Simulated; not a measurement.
Te:
```yaml
crystal:
  lattice:
    - [4.19446, 0.00000, 0.00000]
    - [-2.09723, 3.63251, 0.00000]
    - [0.00000, 0.00000, 34.00000]
  atoms:
    - { symbol: Te, position: [0.66667, 0.33333, 0.44671] }
    - { symbol: Te, position: [0.00000, 0.00000, 0.50000] }
    - { symbol: Te, position: [0.33333, 0.66667, 0.55329] }
```
Free-standing layer in the xy plane with vacuum along z and no interaction between images.

Relaxed with r²SCAN+D4. The unnamed program at the r²SCAN+D4 level (PAW) gives a gap of 0.86 eV.

**Question.** What gap does HSE06 give on the same cell (PAW)?

**Answer.** 1.05 eV, 0.19 eV more. The hybrid was solved on a coarser mesh and at special points; its gap is the smallest among all of these.

| k | v1 r²SCAN+D4 | c1 r²SCAN+D4 | v1 HSE06 | c1 HSE06 |
|---|---|---|---|---|
| Γ | -0.52 | 0.86 | -0.52 | 1.05 |
| M | -0.86 | 1.43 | (withheld) | (withheld) |
| K | -0.65 | 2.25 | (withheld) | (withheld) |

**Question.** Top valence (v1) and lowest conduction level (c1) in eV from each method's valence maximum (which need not be a listed point): supply the withheld HSE06 values.

**Answer.** 
- M, v1 HSE06: -0.89
- M, c1 HSE06: 1.67
- K, v1 HSE06: -0.69
- K, c1 HSE06: 2.55

Cost on shared cores: the r²SCAN+D4 run (SCF on a 12×12×1 mesh, then bands and DOS) very roughly 5 core-minutes, the HSE06 run (SCF on 6×6×1, then a few points) around 18 core-minutes (rough); the tasks are unlike.

Space group P-3m1 (α-tellurene (1T)-type). The layer was typed in or built on a layer type; whether it exists free-standing was not checked. Symmetry was held in the r²SCAN+D4 relaxation; whether a distortion lowers the energy is not shown. Spin–orbit coupling is left out wherever it is not named.

Potentials: the later of the program's two PAW sets.
